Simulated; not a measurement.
An input:

Input:
```yaml
crystal:
  lattice:
    - [3.5250001956, 0.0, 0.0]
    - [-1.7625000978, 3.0527397177, 0.0]
    - [0.0, 0.0, 32.0]
  periodic: [true, true, false]
  atoms:
    - { symbol: Hf, position: [0.6666666667, 0.3333333333, 0.4546269] }
    - { symbol: S, position: [0.0, 0.0, 0.5] }
    - { symbol: Hf, position: [0.3333333333, 0.6666666667, 0.5453731] }
kpoints:
  mp_grid: { grid: [12, 12, 1] }
hamiltonian:
  xc: r2scan
  dispersion: d4
  pseudopotentials: { kind: paw }
scf:
  occupations: { method: gaussian, width: 0.05 }
relax:
  f_tol: 0.02
  max_steps: 150
  cell: {}
output:
  eigenvalues: true
```

Question: How many symmetry operations and irreducible k-points will the run report?

Answer: 12 operations, 19 of 144 k-points.

Question: With a cutoff of 500 eV, how many plane waves at Γ?

Answer: 8733.

It took roughly 3 core-minutes on shared server cores.

Space group P-3m1 (1T M2X-type). The layer was typed in or built on a layer type; whether it exists free-standing was not checked. The cell was relaxed with r²SCAN+D4 under the symmetry of its start; its stability against distortions is not shown here. The run is not spin-polarised. Scalar-relativistic: spin–orbit coupling is off unless named, which matters more the heavier the elements.

Potentials: the later of the program's two PAW sets.

The program is a plane-wave DFT code.
